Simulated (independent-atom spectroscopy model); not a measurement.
Cd₈Ag₅: ion backscattering

Material: Cd₈Ag₅, density 9.464 g/cm³ (from a DFT-relaxed cell). Calculated for a thin film: kinematic factor at the mean atomic weight, Rutherford cross section in the laboratory frame with L'Ecuyer screening, area = atoms × cross section. Energy loss, isotope splitting and nuclear resonances are left out, resolution is ideal, and atoms about as light as the ion give no peak.

Input settings:

```yaml
task: "rbs"
elements: ["Cd", "Ag"]
counts: [8, 5]
density: 9.464   # g/cm^3
ion: "He"
ion_energy: 2.0   # MeV
scattering_angle: 160   # deg
```

Conditions: 2 MeV ⁴He ions, scattering angle 160°.

```csv
energy (keV),assignment,relative intensity,kinematic factor,cross section (b/sr)
1732,Ag,59.9,0.8659,3.01
1742,Cd,100.0,0.8709,3.14
```

Q: How do the shares of the listed intensity compare with the atomic fractions?

A: Cd: 62.5 % of the intensity, 61.5 % of the atoms; Ag: 37.5 % of the intensity, 38.5 % of the atoms. The Rutherford cross section grows roughly as Z².
